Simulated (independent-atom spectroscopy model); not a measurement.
**ZrSiRu: microprobe k-ratios**

Material: ZrSiRu, density 7.729 g/cm³ (from a cell in the Crystallography Open Database). Simulated microprobe data: single-scattering Monte Carlo (8000 tracks, Dirac elastic cross sections, Joy-Luo stopping), k-ratios against notional pure-element standards, absorption on the way out, no fluorescence or Coster-Kronig feeding. H to Be give no line.

Beam 5 keV at normal incidence, take-off angle 52.5°.

```csv
line,mass share (%),k-ratio,k / mass fraction,escaping fraction,mean depth (nm)
Zr Lα,41.4,0.395,0.95,0.97,30
Si Kα,12.7,0.163,1.28,0.96,32
Ru Lα,45.9,0.419,0.91,0.96,26
```

Run: 1.1 s of CPU time on 1 thread of Intel(R) Xeon(R) Processor @ 2.60GHz (shared host), peak memory 0.87 GiB. The time includes the standards where they had not yet been cached.
